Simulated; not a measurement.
AlPd (CsCl type, space group No. 221), a = b = c = 3.0510 Å, α = β = γ = 90.00°.

Relaxed with r²SCAN.

Problem. Tabulate the valence density and the electron localisation function along the shortest Pd–Al contact (2.64 Å), r²SCAN in a plane-wave PAW code.

Solution. 

```tsv
distance from Pd (Å)	density (e/Å³)	ELF
0.26	12.57	0.36
0.40	10.54	0.47
0.53	7.50	0.53
0.66	4.33	0.52
0.79	2.06	0.45
0.92	0.99	0.35
1.06	0.57	0.28
1.19	0.39	0.28
1.32	0.31	0.36
1.45	0.27	0.45
1.59	0.25	0.51
1.72	0.22	0.49
1.85	0.19	0.36
1.98	0.14	0.15
2.11	0.10	0.03
2.25	0.07	0.01
2.38	0.06	0.07
```

The density is the valence pseudo-density with augmentation charge, so density and ELF within about 1 Å of a nucleus are not all-electron values.

Space group Pm-3m (CsCl type). The start of the workflow was typed in or built on a structure type; the Crystallography Open Database copy checked does not list it. Its standing as an ambient phase is unchecked. The cell was relaxed with r²SCAN under the symmetry of its start; its stability against distortions is not shown here. The run is not spin-polarised.

Potentials: the later of the program's two PAW sets.
